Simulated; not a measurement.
## Polymorphs of Ge

5 relaxations of Ge ended in 3 distinct structures. Computed with PBE (plane waves to 420 eV, PAW, scalar-relativistic).

```csv
#,space group,Pearson,type,E − E(lowest) (eV/atom),V (Å³/atom),coordination,runs ending here
1,Fd-3m,cF8,diamond type,0.00,23.91,Ge 4 (tetrahedral),3
2,I4/mmm,tI8,–,0.08,25.31,–,1
3,I4₁/amd,tI4,β-tin type,0.23,19.30,–,1
```

Coordination numbers (neighbours up to the widest gap in distance over summed covalent radii, below 1.35; n+m marks a second, longer set). All are gapless at this level. Fd-3m, cF8, diamond type is the lowest among the structures calculated here.

Ge is taken in the cubic space group Fd-3m, origin choice 1 (No. 227), the diamond structure, Pearson symbol cF8. Lattice parameters: a = 5.762 Å, b = 5.762 Å, c = 5.762 Å, α = 90.00°, β = 90.00°, γ = 90.00°. Ge on 8a has 4 Ge at 2.495 Å (tetrahedral). (Neighbours: up to the widest gap in distance over summed covalent radii, below 1.35, at either atom.)
(The calculation used a cell of 2 atoms; values per cell refer to that cell.)

 2 generated cells of layers, chains or molecules, poorly bound without dispersion, are left out. Each run could gain symmetry but not lose that of its start, so entries can be saddle points. From databases, or of a type measured for this composition: Fd-3m, cF8, diamond type, and I4₁/amd, tI4, β-tin type, which Ge takes under high pressure; I4/mmm, tI8 is a generated cell (Ge placed on a structure type) that was not matched to a known phase here. Energies are at zero temperature and pressure, without zero-point motion. No spin polarisation in the result.
